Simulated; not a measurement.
Relaxed-ion elastic tensor of CsSnBr$_{3}$ (cubic perovskite, space group No. 221) in GPa (Voigt order), plane-wave PAW r²SCAN; density 4.14 g/cm³, 39.41 Å³ per atom.

|  | 1 | 2 | 3 | 4 | 5 | 6 |
|---|---|---|---|---|---|---|
| 1 | 50.2 | 7.6 | 7.6 | 0.0 | 0.0 | 0.0 |
| 2 | 7.6 | 50.2 | 7.6 | 0.0 | 0.0 | 0.0 |
| 3 | 7.6 | 7.6 | 50.2 | 0.0 | 0.0 | 0.0 |
| 4 | 0.0 | 0.0 | 0.0 | 5.8 | 0.0 | 0.0 |
| 5 | 0.0 | 0.0 | 0.0 | 0.0 | 5.8 | 0.0 |
| 6 | 0.0 | 0.0 | 0.0 | 0.0 | 0.0 | 5.8 |

Problem. Is the crystal mechanically stable?

Solution. Yes: the smallest eigenvalue of C is 5.8 GPa.

Problem. Work out the Voigt, Reuss and Hill averages.

Solution. K_V = 21.8, K_R = 21.8, K_H = 21.8; G_V = 12.0, G_R = 8.2, G_H = 10.1 GPa.

Problem. Give Young's modulus, Poisson's ratio, Pugh's ratio and the universal anisotropy index.

Solution. E = 9KG/(3K + G) = 26.3 GPa; ν = 0.30; K/G = 2.15 (ductile by the Pugh limit of 1.75); A_U = 5G_V/G_R + K_V/K_R − 6 = 2.31.

Problem. Estimate the sound speeds and the Debye temperature.

Solution. v_l = √((K + 4G/3)/ρ) = 2920 m/s, v_t = √(G/ρ) = 1560 m/s, mean 1750 m/s; Θ = (h/k)(3n/4πV)^(1/3) v_m = 153 K.

Problem. Give the Zener ratio and Young's modulus along [100], [110] and [111].

Solution. A = 2C44/(C11 − C12) = 0.27; 1/E = S11 − 2(S11 − S12 − S44/2)Γ with Γ = 0, 1/4, 1/3 gives 48.2, 19.3, 16.1 GPa.

Problem. Solve the Christoffel equation for the three sound speeds along [100], [110], [111].

Solution. Eigenvalues of C_ijkl n_j n_l equal ρv². In km/s, slowest first: [100] 1.19, 1.19, 3.48; [110] 1.19, 2.27, 2.90; [111] 1.97, 1.97, 2.67.

Space group Pm-3m (cubic perovskite). The cell was relaxed with r²SCAN under the symmetry of its start; of distortions, only those at the zone centre were tested. Scalar-relativistic: spin–orbit coupling is off unless named, which matters more the heavier the elements.

Potentials: the later of the program's two PAW sets.
